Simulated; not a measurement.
Unnamed-code input:

Unnamed-code input:
```yaml
crystal:
  lattice:
    - [3.1939935981, 0.0, 0.0]
    - [-1.5969967991, 2.7660795955, 0.0]
    - [0.0, 0.0, 5.0390205873]
  atoms:
    - { symbol: Hf, position: [0.3333333333, 0.6666666667, 0.75] }
    - { symbol: Hf, position: [0.6666666667, 0.3333333333, 0.25] }
kpoints:
  mp_grid: { grid: [15, 15, 8] }
  band_path:
    path:
      - [[0.0, 0.0, 0.0], [0.5, 0.0, 0.0], [0.3333333333, 0.3333333333, 0.0], [0.0, 0.0, 0.0], [0.0, 0.0, 0.5], [0.5, 0.0, 0.5], [0.3333333333, 0.3333333333, 0.5], [0.0, 0.0, 0.5]]  # Γ-M-K-Γ-A-L-H-A
      - [[0.5, 0.0, 0.5], [0.5, 0.0, 0.0]]  # L-M
      - [[0.3333333333, 0.3333333333, 0.5], [0.3333333333, 0.3333333333, 0.0]]  # H-K
    npoints: 12
hamiltonian:
  xc: r2scan
  dispersion: d4
  pseudopotentials: { kind: paw }
scf:
  n_extra_bands: 8
  convergence: { dr2_threshold: 0.0000000001 }
  occupations: { method: gaussian, width: 0.1 }
checkpoint: { write: metal.run }
output:
  forces: true
  stress: true
  eigenvalues: true
  cutoff_correction: 700 eV
  dos:
    e_range: [-15.0, 12.0]
    de: 0.05
    nscf_kmesh: { grid: [22, 22, 12] }
    projected: { site_lists: { cell: [Hf] } }
```

Output (shortened):

```
Pseudopotentials: kind: paw
Pseudopotential: Hf, paw, valence charge 26
Functional definition: r2SCAN
Crystal: 2 atoms, lattice volume = 44.519 Å³
Basis set: ecut = 500 eV, 1117 PW (Γ), exchange–correlation on 96×96×160 points (64 copies of the dense FFT grid, shifted against one another)
Bands: 34, of which v1, the nominal top of the filled ones, is band 26 counted from 1 (25 counted from 0)
Symmetry: 24 space group operations
Space group: P63/mmc (ITA 194), of the structure as read, at distance tolerance 3.5e-5 Å
k-points: 135 of 1800
PAW frozen core: Hf, regenerated for the run's functional
Initial wavefunctions: pseudopotential atomic-orbital guess
Eigensolver: davidson
Functional: x = r2scan, c = r2scan; τ floored in thin density (d = 2e-4 eV/Å³)
SCF iter   1: F=—  HF=-31466.236891 eV  |F-HF|=—  |Δ(HF+E_count)|=         —  Δρ=9.00e-3  dr2=1.91e-2  dr2_τ=3.46e-2  ethr=1.77e-3  ⟨swp⟩=4.0  Hψ=14804  notcnv=0  defer=8
all-band conjugate gradients solve this SCF's bands
preconditioner: auto → Kerker (q_TF=auto, 2.800 Å⁻¹)
SCF iter   2: F=—  HF=-31466.253411 eV  |F-HF|=—  |Δ(HF+E_count)|=   1.65e-2  Δρ=4.24e-3  dr2=5.03e-3  dr2_τ=1.70e-3  ethr=3.68e-5  ⟨swp⟩=2.4  Hψ=10678  notcnv=0  defer=299
SCF iter   3: F=—  HF=-31466.253591 eV  |F-HF|=—  |Δ(HF+E_count)|=   1.79e-4  Δρ=3.43e-3  dr2=3.23e-3  dr2_τ=2.95e-4  ethr=9.68e-6  ⟨swp⟩=2.6  Hψ=8179  notcnv=0  defer=299
SCF iter   4: F=—  HF=-31466.255280 eV  |F-HF|=—  |Δ(HF+E_count)|=   1.69e-3  Δρ=4.08e-4  dr2=6.07e-5  dr2_τ=4.68e-6  ethr=6.21e-6  ⟨swp⟩=2.0  Hψ=7683  notcnv=0  defer=299
SCF iter   5: F=—  HF=-31466.255260 eV  |F-HF|=—  |Δ(HF+E_count)|=   2.01e-5  Δρ=1.42e-4  dr2=9.35e-6  dr2_τ=6.23e-7  ethr=1.17e-7  ⟨swp⟩=2.0  Hψ=7612  notcnv=0  defer=299
SCF iter   6: F=—  HF=-31466.255269 eV  |F-HF|=—  |Δ(HF+E_count)|=   8.95e-6  Δρ=2.62e-5  dr2=2.02e-7  dr2_τ=3.49e-8  ethr=1.80e-8  ⟨swp⟩=2.0  Hψ=7659  notcnv=0  defer=299
SCF iter   7: F=—  HF=-31466.255267 eV  |F-HF|=—  |Δ(HF+E_count)|=   2.04e-6  Δρ=7.81e-6  dr2=3.17e-8  dr2_τ=1.03e-9  ethr=3.88e-10  ⟨swp⟩=2.0  Hψ=7800  notcnv=0  defer=299
SCF iter   8: F=—  HF=-31466.255267 eV  |F-HF|=—  |Δ(HF+E_count)|=   1.55e-8  Δρ=2.69e-6  dr2=3.58e-9  dr2_τ=2.04e-10  ethr=6.09e-11  ⟨swp⟩=2.0  Hψ=7800  notcnv=0  defer=299
SCF iter  10: F=-31466.255267 eV  HF=-31466.255267 eV  |F-HF|=3.64e-12  |Δ(HF+E_count)|=  1.82e-11  Δρ=1.40e-7  dr2=9.34e-12  dr2_τ=2.83e-13  ethr=1.00e-12  ⟨swp⟩=8.0  Hψ=18267  notcnv=0
SCF 1 converged in 10 iterations: F = -31466.255267 eV  dr2 = 9.34e-12
NSCF: frozen V_eff on 111 k-points
NSCF: frozen V_eff on 364 k-points
SCF converged after 10 iterations
Free energy (F): -31466.255267 eV
Harris-Foulkes:  -31466.255267 eV  (|F-HF|=3.64e-12)
Internal energy: -31466.249212 eV  (E = F + TS)
E sigma→0 (E₀):  -31466.252240 eV
Entropy (-TS):   -0.006055 eV (-3.027 meV/atom)
Estimated correction to a cutoff of 700 eV: -0.001825 eV
Fermi energy:    19.964107 eV
--- Per-component energies (eV) ---
  E_band       = 46.718786
  E_kinetic    = 849.143957
  E_local      = -10121.207335  (includes V_loc(G=0)·N_el)
  E_nonlocal   = -2497.434132
  E_hartree    = 4766.583400
  E_xc         = -566.848752
  E_vxc        = -586.739668  (∫ρ·V_xc dr)
  E_paw        = -13904.528060  (= ΣΔE_a)
  E_vpaw       = 2840.855720  (= ΣTr[D̂ρ^β])
  E_aug_tail   = -0.000002  (compensation charges beyond the density's cutoff)
  E_vtau       = 28.933409  (kinetic-family band-sum trace: ∫τ·v_τ [+ j·A + Jᵃ·Aᵃ] dr)
  E_ewald      = -9992.473314
  E_disp       = -0.128017  (pairwise vdW)
  E_core_change = 0.643044  (= ΣΔE_core)
  E_smearing   = -0.006055  (= −TS)
  E_closure    = 0.000000  (closes the sum)
  Σ components = -31466.255267   (vs F -31466.255267, Δ=0.00e0)
  [band-id]    e_kinetic+e_local+e_nonlocal+2·e_hartree+e_vxc+e_vpaw+e_augmentation_tail+e_vtau = 46.718748   (vs E_band 46.718786, Δ=-3.87e-5)
--- Forces (eV/Å), atoms counted from 1 ---
  atom   1  Hf     0.00000000     0.00000000     0.00000000
  atom   2  Hf     0.00000000     0.00000000     0.00000000
  max |Σ_I F_I| component: 0.00e0 eV/Å
--- Stress (GPa, compression-positive) ---
       -0.004115       0.000000       0.000000
        0.000000      -0.004115       0.000000
        0.000000       0.000000      -0.001512
  P = ⅓ Tr σ = -0.0032 GPa (-0.032 kbar)
  The stress holds the Pulay correction. Without it, at fixed plane waves, as pw.x and ABINIT print it: P = -0.0202 GPa
  The stress includes an estimate of the error left by incomplete SCF convergence (largest component 0.0000 GPa).
--- Band table (eV; the first three rows and the last of 135) ---
  k-point 0: bands = ["-43.7382", "-43.6585", "-12.2567", "-11.4691", "-11.4691", "-11.3348", "-11.3348", "-11.3335", "7.8293", "7.8666", "7.8704", "7.8704", "7.8715", "7.8715", "7.8742", "7.8843", "7.8843", "7.8891", "7.9110", "7.9110", "7.9547", "7.9585", "12.1822", "16.0813", "20.4307", "21.2543", "21.2543", "21.5907", "22.1405", "22.1405", "22.8490", "22.8490", "25.6196", "25.6196"]
  k-point 1: bands = ["-43.7352", "-43.6616", "-12.2239", "-11.4641", "-11.4641", "-11.3712", "-11.3399", "-11.3399", "7.8297", "7.8608", "7.8608", "7.8685", "7.8699", "7.8792", "7.8792", "7.8833", "7.8833", "7.8905", "7.9143", "7.9143", "7.9548", "7.9584", "12.3335", "15.9989", "20.2423", "21.1713", "21.1713", "21.4495", "22.0129", "22.0129", "23.0935", "23.0935", "25.6876", "25.6876"]
  k-point 2: bands = ["-43.7266", "-43.6703", "-12.1295", "-11.4774", "-11.4496", "-11.4496", "-11.3546", "-11.3546", "7.8316", "7.8542", "7.8542", "7.8611", "7.8693", "7.8693", "7.8735", "7.8916", "7.8961", "7.8961", "7.9188", "7.9188", "7.9552", "7.9579", "12.7715", "15.6887", "19.9228", "21.0511", "21.0511", "21.0698", "21.7149", "21.7149", "23.6784", "23.6784", "25.7546", "25.7546"]
  k-point 134: bands = ["-43.6540", "-43.6540", "-12.0419", "-12.0419", "-11.8113", "-11.8113", "-11.4751", "-11.4751", "7.8669", "7.8669", "7.8688", "7.8688", "7.8813", "7.8813", "7.8873", "7.8873", "7.8889", "7.8889", "7.8925", "7.8925", "7.9344", "7.9344", "18.1872", "18.1872", "18.3593", "18.3593", "19.6233", "19.6233", "22.7344", "22.7344", "25.3000", "25.3000", "28.9171", "28.9171"]
  band table: 34 of 34 bands, residual norms ≤ 1.0e-3 eV
```

Cost: very roughly 80 core-seconds on shared cores.

Space group P6_3/mmc (hcp (Mg type)). The r²SCAN+D4 relaxation kept the symmetry of its start. No spin polarisation was allowed. The pairwise dispersion correction was not fitted to metals. Axis ratios of metals converge slowly with the k-mesh, so a and c are less sure than the volume. Spin–orbit coupling is left out wherever it is not named.

Potentials: the later of the program's two PAW sets.

The unnamed code is a plane-wave DFT program.
